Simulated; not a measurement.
Geometry optimisation: input, command and trajectory.

```yaml
crystal:
  lattice:
    - [4.2812747257, 0.0, 0.0]
    - [-2.1406373628, 3.707692673, 0.0]
    - [0.0, 0.0, 4.9950228252]
  atoms:
    - { symbol: Ba, position: [0.0, 0.0, 0.0] }
    - { symbol: Cu, position: [0.3333333333, 0.6666666667, 0.5] }
    - { symbol: Ge, position: [0.6666666667, 0.3333333333, 0.5] }
basis:
  ecutwfc: 420
kpoints:
  mp_grid: { grid: [12, 12, 8] }
hamiltonian:
  xc: pbe
  dispersion: d3bj
scf:
  occupations: { method: gaussian, width: 0.1 }
output:
  forces: true
  stress: true
  eigenvalues: true
relax:
  adjacent_minimum: "off"
  f_tol: 0.005
  max_steps: 50
  cell: { stress_tol: 0.05 }
```

```bash
dft run input.yaml --threads 1 --pin off --max-ram 2560MiB --backend cpu --events-out ev --progress --plain --runs-dir out
```

All numbers below come from an electronic-structure code, DFT PBE+D3(BJ), scalar-relativistic, plane waves, PAW.

Of 5 frames 5 are shown, positions in Å and forces in eV/Å; the SCF threshold varies from step to step. Steps run on the plane waves of an earlier cell, with a Pulay correction in the pressure. The basis is chosen afresh for the last frame, the zero of the energies, and at times for earlier ones too; energy and pressure step there, also at an unchanged geometry.

```xyz
3
Lattice="4.2813 0.0000 0.0000 -2.1406 3.7077 0.0000 0.0000 0.0000 4.9950" Properties=species:S:1:pos:R:3:forces:R:3 pbc="T T T" step=1 free_energy_over_end_meV_per_atom=7.13 pressure_GPa=-1.98
Ba    0.0000    0.0000    0.0000    0.0000    0.0000    0.0000
Cu    0.0000    2.4718    2.4975    0.0000    0.0000    0.0000
Ge    2.1406    1.2359    2.4975    0.0000    0.0000    0.0000
3
Lattice="4.2438 0.0000 0.0000 -2.1219 3.6752 0.0000 0.0000 0.0000 4.9013" Properties=species:S:1:pos:R:3:forces:R:3 pbc="T T T" step=2 free_energy_over_end_meV_per_atom=0.22 pressure_GPa=-0.37
Ba    0.0000    0.0000    0.0000    0.0000    0.0000    0.0000
Cu    0.0000    2.4501    2.4506    0.0000    0.0000    0.0000
Ge    2.1219    1.2251    2.4506    0.0000    0.0000    0.0000
3
Lattice="4.2274 0.0000 0.0000 -2.1137 3.6610 0.0000 0.0000 0.0000 4.9052" Properties=species:S:1:pos:R:3:forces:R:3 pbc="T T T" step=3 free_energy_over_end_meV_per_atom=-0.16 pressure_GPa=0.00
Ba    0.0000    0.0000    0.0000    0.0000    0.0000    0.0000
Cu    0.0000    2.4407    2.4526    0.0000    0.0000    0.0000
Ge    2.1137    1.2203    2.4526    0.0000    0.0000    0.0000
3
Lattice="4.2246 0.0000 0.0000 -2.1123 3.6586 0.0000 0.0000 0.0000 4.9124" Properties=species:S:1:pos:R:3:forces:R:3 pbc="T T T" step=4 free_energy_over_end_meV_per_atom=-0.17 pressure_GPa=0.00
Ba    0.0000    0.0000    0.0000    0.0000    0.0000    0.0000
Cu    0.0000    2.4391    2.4562    0.0000    0.0000    0.0000
Ge    2.1123    1.2195    2.4562    0.0000    0.0000    0.0000
3
Lattice="4.2246 0.0000 0.0000 -2.1123 3.6586 0.0000 0.0000 0.0000 4.9124" Properties=species:S:1:pos:R:3:forces:R:3 pbc="T T T" step=5 free_energy_over_end_meV_per_atom=0.00 pressure_GPa=0.01
Ba    0.0000    0.0000    0.0000    0.0000    0.0000    0.0000
Cu    0.0000    2.4391    2.4562    0.0000    0.0000    0.0000
Ge    2.1123    1.2195    2.4562    0.0000    0.0000    0.0000
```

The PBE+D3(BJ) cell relaxation behind this (3 atoms in its input) took 1.7 min of wall time on one thread (processor not recorded). The program was a development build.
